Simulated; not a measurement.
NaTa₂FeP₆: settings compared

The input file (plane waves):

```yaml
crystal:
  lattice:
    - [0.0, 4.099428, 4.099428]
    - [4.099428, 0.0, 4.099428]
    - [4.099428, 4.099428, 0.0]
  atoms:
    - { symbol: Fe, position: [0.0, 0.0, 0.0] }
    - { symbol: P, position: [0.7716, 0.2284, 0.2284] }
    - { symbol: P, position: [0.2284, 0.7716, 0.2284] }
    - { symbol: P, position: [0.2284, 0.7716, 0.7716] }
    - { symbol: P, position: [0.7716, 0.2284, 0.7716] }
    - { symbol: P, position: [0.2284, 0.2284, 0.7716] }
    - { symbol: P, position: [0.7716, 0.7716, 0.2284] }
    - { symbol: Ta, position: [0.25, 0.25, 0.25] }
    - { symbol: Ta, position: [0.75, 0.75, 0.75] }
    - { symbol: Na, position: [0.5, 0.5, 0.5] }
  symmetry: { tolerance: 0.0003 }
kpoints:
  mp_grid: { grid: [4, 4, 4], shift: [0, 0, 0] }
magnetization:
  spin_polarized: false
scf:
  occupations: { method: fermi_dirac }
hamiltonian:
  pseudopotentials: { kind: paw }
  xc: pbe
basis:
  ecutwfc: 420
output:
  forces: true
  stress: true
  eigenvalues: true
  write_density: true
  write_potential: true
  elf: true
  volumetric_format: npy
```

The command:

```bash
dft run input.yaml --threads 1 --pin off --max-ram 2560MiB --backend cpu --events-out ev --progress --plain --runs-dir out
```

Origin of the cell: a known structure type with other elements, at an estimated volume, so it need not be a known compound.

The smearing width isn't typed, so it takes its default of 0.1 eV.

Output of this run (shortened):

```
Pseudopotentials: kind: paw
Pseudopotential: Fe, paw, valence charge 16, recommended cutoff 420 eV (normal), Fe.paw
Pseudopotential: P, paw, valence charge 5, recommended cutoff 420 eV (normal), P.paw
Pseudopotential: Ta, paw, valence charge 13, recommended cutoff 420 eV (normal), Ta.paw
Pseudopotential: Na, paw, valence charge 9, recommended cutoff 420 eV (normal), Na.paw
Functional definition: PBE
  exchange = pbe_x(kappa = kappa, mu = beta*pi^2/3)
  correlation = pbe_c(beta = beta)
Crystal: 10 atoms, lattice volume = 137.784 Å³
Basis set: ecut = 420 eV, 2733 PW (Γ), exchange–correlation on 80×80×80 points (8 copies of the dense FFT grid, shifted against one another)
Bands: 51, of which v1, the nominal top of the filled ones, is band 41 counted from 1 (40 counted from 0)
Symmetry: 48 space group operations
[… 10 lines left out …]
Initial density: superposition of atomic densities (neutral atoms: chi_scale 0, normalization atom), corrected by the library's trained network
Functional: x = pbe(κ = 0.804, μ = 0.219515), c = pbe(β = 0.066725)
SCF iter   1: F=—  HF=-30350.645443 eV  Δρ=4.37e-2  dr2=4.80e0
SCF iter   2: F=—  HF=-30350.381886 eV  Δρ=1.79e-2  dr2=1.10e0
SCF iter   3: F=—  HF=-30350.272096 eV  Δρ=4.30e-3  dr2=5.29e-2
SCF iter   4: F=—  HF=-30350.271626 eV  Δρ=2.03e-3  dr2=5.05e-3
SCF iter   5: F=—  HF=-30350.271294 eV  Δρ=3.35e-4  dr2=2.76e-4
SCF iter   6: F=—  HF=-30350.271242 eV  Δρ=1.25e-4  dr2=3.31e-5
SCF iter   7: F=—  HF=-30350.271188 eV  Δρ=6.33e-5  dr2=4.77e-6
SCF iter   8: F=—  HF=-30350.271187 eV  Δρ=2.18e-5  dr2=5.97e-7
SCF iter   9: F=-30350.271187 eV  HF=-30350.271187 eV  Δρ=3.22e-6  dr2=1.66e-8
SCF 1 converged in 9 iterations: F = -30350.271187 eV  dr2 = 1.66e-8
SCF converged after 9 iterations
Free energy (F): -30350.271187 eV
Harris-Foulkes:  -30350.271187 eV  (|F-HF|=9.03e-9)
Internal energy: -30349.927324 eV  (E = F + TS)
E sigma→0 (E₀):  -30350.099255 eV
Entropy (-TS):   -0.343863 eV (-34.386 meV/atom)
Fermi energy:    14.782275 eV
--- Per-component energies (eV) ---
  E_band       = -528.506666
  E_kinetic    = 1689.933411
  E_local      = -6300.030610  (includes V_loc(G=0)·N_el)
  E_nonlocal   = 570.652302
  E_hartree    = 2561.288533
  E_xc         = -981.000908
  E_vxc        = -999.474098  (∫ρ·V_xc dr)
  E_paw        = -21841.173549  (= ΣΔE_a)
  E_vpaw       = -612.171037  (= ΣTr[D̂ρ^β])
  E_aug_tail   = 0.001147  (compensation charges beyond the density's cutoff)
  E_ewald      = -6049.597650
  E_smearing   = -0.343863  (= −TS)
  Σ components = -30350.271187   (vs F -30350.271187, Δ=0.00e0)
--- Forces (eV/Å), atoms counted from 1 ---
  atom   1  Fe    -0.000000    -0.000000     0.000000
  atom   2  P      5.101917     0.000000     0.000000
  atom   3  P     -0.000000     5.101917    -0.000000
[… 2 lines left out …]
  atom   6  P     -0.000000    -0.000000     5.101917
  atom   7  P     -0.000000    -0.000000    -5.101917
  atom   8  Ta     0.000000     0.000000     0.000000
  atom   9  Ta    -0.000000     0.000000     0.000000
  atom  10  Na     0.000000    -0.000000     0.000000
  max |Σ_I F_I| component: 8.88e-16 eV/Å
--- Stress (GPa, compression-positive) ---
       46.400688       0.000000       0.000000
       -0.000000      46.400688       0.000000
        0.000000       0.000000      46.400688
  P = ⅓ Tr σ = 46.4007 GPa (464.007 kbar)
```

The same input was run again with these changes:

1. `basis.xc_grid` default → 4; `scf.lower_state_search` default → light; `scf.occupations.method` fermi_dirac → tetrahedron
2. `scf.occupations.width` default → 0.01; `magnetization` { spin_polarized: false } → { spin_polarized: true } (starts: small); `basis.ecutwfc` 420 → "400 eV"; typed moments: Fe1 0.2, P2 0.2, P3 0.2, P4 0.2, P5 0.2, P6 0.2, P7 0.2, Ta8 0.2, Ta9 0.2, Na10 0.2
3. `scf.occupations.method` fermi_dirac → methfessel_paxton; `scf.occupations.width` default → 0.025
4. `hamiltonian.hubbard` default → { sites: [{ species: Fe, l: f, u_eff: 4.0 }] }; `scf.max_iter` default → 100

```csv
run,end,SCF iterations,P (GPa),max force component (eV/Å),moment (μB),ΔE(σ→0) (meV/atom)
base,converged,9,46.40,5.102,–,0
1,converged,11,46.14,5.065,–,2.13
2,converged,15,46.35,5.106,0.74,2.59
3,converged,9,46.03,5.056,–,2.34
4,input refused,0,–,–,–,–
```

Energies are compared only where functional, datasets, charge and starting cell are the same.

Caveats of the base run: no spin polarisation, so a magnetic state may lie lower; no spin-orbit coupling, though heavy elements are present; the given cell is far from equilibrium, with atoms too close or a volume far off; the k mesh is coarse if the cell is a metal.

Run 1: forces and stress under tetrahedra may miss the slope of the energy.
Run 2: one start, so the magnetic state may not be the lowest; the cutoff lies below the datasets' advice.

The base run took 5.6 s on 1 thread of Arm Neoverse V2, on a shared host, peak memory 0.42 GiB, from the program's own first density.
